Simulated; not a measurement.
A distorted cell of NaYS2 (space group R-3m):

```
CELL_PARAMETERS angstrom
      2.07951     1.20061     6.37096
     -2.07951     1.20061     6.37096
      0.00000    -2.40121     6.37096
ATOMIC_POSITIONS crystal
  Na 0.00000 0.00000 0.00000
  Y  0.50000 0.50000 0.50000
  S  0.24282 0.24282 0.24282
  S  0.75718 0.75718 0.75718
```

Method: r2SCAN (plane waves to 500 eV, PAW, scalar-relativistic). k mesh 10×10×10 (Γ-centred), Fermi-Dirac smearing 0.05 eV. Energies are smeared free energies. Compression counts positive. As the atoms are clamped, bonds stretch with the cell, which overstates energies and stresses. NaYS2 is run without spin polarisation. NaYS2 was relaxed with its symmetry unable to fall.

Task: What is the stress tensor (GPa)?

Result: 
```
  -5.33     0.00     0.00
   0.00    -5.33     0.00
   0.00     0.00    -0.11
```
The pressure, a third of the trace, is -3.59 GPa.

Task: It is the relaxed cell deformed to V/V₀ = 1.053, (c/a)/(c/a)₀ = 0.920, c along z, fractional positions held. What is its energy relative to the relaxed cell?

Result: 36.3 meV/atom.

(A scan under strain: stresses follow from slopes of the energy per volume, elastic moduli from its curvatures.)
